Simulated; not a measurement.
LuFe2Si2, a known structure type with other elements, at an estimated volume

```
Fe Lu Si
1.0
     0.00000    3.86128    0.00000
     3.86128    0.00000    0.00000
     1.93064    1.93064   -5.12483
Fe Lu Si
2 1 2
Direct
  0.75000 0.25000 0.50000
  0.25000 0.75000 0.50000
  0.00000 0.00000 0.00000
  0.37500 0.37500 0.25000
  0.62500 0.62500 0.75000
```

Single point with PBE, no spin polarisation. Cutoff 420 eV, PAW datasets, 9×9×9 Γ-centred k mesh, fermi-dirac filling (width 0.1 eV).

**Question.** Where is the largest force?

**Answer.** The largest is on Si5 (and as large on other atoms): 0.52 eV/Å, components (0.00, 0.00, 0.52). It makes 56° with the line to a nearest neighbour, Fe1 at 2.32 Å.

**Question.** Give the Bader charges.

**Answer.** Bader charges in e: Lu +1.62, Fe -0.28, Si -0.53. In the mean Lu gives up most and Si takes most.

**Question.** What does the stress say?

**Answer.** The pressure is -7.9 GPa (compression positive), so with the atoms held at these fractions the cell would first shrink. The principal stresses -13.5, -5.2, -5.2 GPa differ, so its shape would change too.

**Question.** Metal or insulator?

**Answer.** It is a metal, with about 6.6 states/eV a cell as the mean within 0.25 eV of the Fermi level, mostly Fe d (81 %).

**Question.** What is the formation energy?

**Answer.** -0.60 eV an atom against the elements' usual phases (free molecules for gases, crystals otherwise, with no correction for O₂ or N₂), so it is bound against them; other compounds may still compete. Relaxing would lower it.

Origin: a known structure type with other elements, at an estimated volume, so it need not be a known compound. Caveats: no spin polarisation, so a magnetic state may lie lower.

The run behind this (5 atoms in its input) took 92 s on one thread (processor not recorded). The program was a development build.
